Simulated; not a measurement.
In the unnamed program at the HSE06 level (PAW), ZnS in the rock salt structure (Fm-3m) relaxes to a = 5.078 Å. Zn has 6 nearest neighbours from 2.54 Å (octahedral); S has 6 nearest neighbours from 2.54 Å (octahedral).

The Kohn–Sham gap is 0.72 eV (indirect). The valence maximum lies on the K–Γ line, 50 % of the way from K and the conduction minimum at X (3 equivalent valleys).

An equation-of-state fit gives a bulk modulus of 95.3 GPa. Bader charges are Zn +1.07, S -1.07 e.

This is a known high-pressure phase of the composition, computed here at zero pressure and temperature. The HSE06 relaxation kept the symmetry of its start; whether a distortion lowers the energy is not shown. The hybrid was solved on a coarse mesh, the path and, where they were found, the r²SCAN edge points; its band edges are the extreme levels among these.

Potentials: the later of the program's two PAW sets.
